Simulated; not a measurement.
SrF2 (fluorite, space group No. 225) at seven volumes, DFT-HSE06 with PAW potentials, scaled uniformly. One row is withheld.

```
V (Å³/atom)  P (GPa)  gap on the k-mesh (eV)
-----------  -------  ----------------------
14.877             ?                       ?
15.368          4.98                    9.33
15.858          2.29                    9.14
16.349          0.01                    8.96
16.839         -1.91                    8.79
17.330         -3.53                    8.63
17.820         -4.91                    8.47
```

Task: Fit the shown pressures and predict the withheld one.

Result: P = (3/2)B₀(x^(7/2) − x^(5/2))[1 + (3/4)(B′ − 4)(x − 1)] with x = (V₀/V)^(2/3). Least squares on the six rows gives V₀ = 16.352 Å³/atom, B₀ = 69.5 GPa, B′ = 4.61. At V = 14.877, x = 1.0651 and P = 8.18 GPa. The run itself gave 8.17 GPa.

Task: Do the same for the gap.

Result: A parabola in y = ln(V/V₀) gives E_g = 8.96 + (-5.8)y + (2)y² eV; at y = -0.0945 that is 9.53 eV. The run gave 9.54 eV.

Space group Fm-3m (fluorite). The HSE06 relaxation kept the symmetry of its start. Spin–orbit coupling is left out wherever it is not named.

Potentials: the later of the program's two PAW sets.
